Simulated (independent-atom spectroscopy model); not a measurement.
## X-ray reflectivity of Al / Al₂O₃

Model calculation of the specular X-ray reflectivity by Parratt recursion with Névot-Croce roughness and Henke factors; no beam divergence or background; θ is the grazing angle of incidence, not 2θ. Photon energy 6930.3 eV; layers from the top.

```csv
layer,density (g/cm³),thickness (nm),roughness of its top (nm)
Al,2.46,18,0.29
Al₂O₃,3.95,substrate,0.56
```

```
θ (°)  log₁₀ R
  0.1    -0.01
 0.15    -0.01
  0.2    -0.02
 0.25    -0.05
  0.3    -0.17
 0.35    -0.69
  0.4    -1.13
 0.45    -1.85
  0.5    -3.54
 0.55    -2.36
  0.6    -2.16
 0.65    -2.32
  0.7    -2.81
 0.75    -3.81
  0.8    -3.28
 0.85    -2.94
  0.9    -2.96
 0.95    -3.25
    1    -3.91
 1.05    -4.14
  1.1    -3.61
 1.15    -3.47
  1.2    -3.60
 1.25    -4.00
  1.3    -4.62
 1.35    -4.30
  1.4    -3.98
 1.45    -3.95
  1.5    -4.16
 1.55    -4.63
  1.6    -4.90
 1.65    -4.52
  1.7    -4.35
 1.75    -4.40
  1.8    -4.68
 1.85    -5.10
  1.9    -5.06
 1.95    -4.79
    2    -4.71
 2.05    -4.83
```

The reflectivity stays below one half from 0.35° on. Away from its ends the grid shows 6 minima deeper than 0.02 in log₁₀ R, and log₁₀ R is -4.8 at 2.05°.
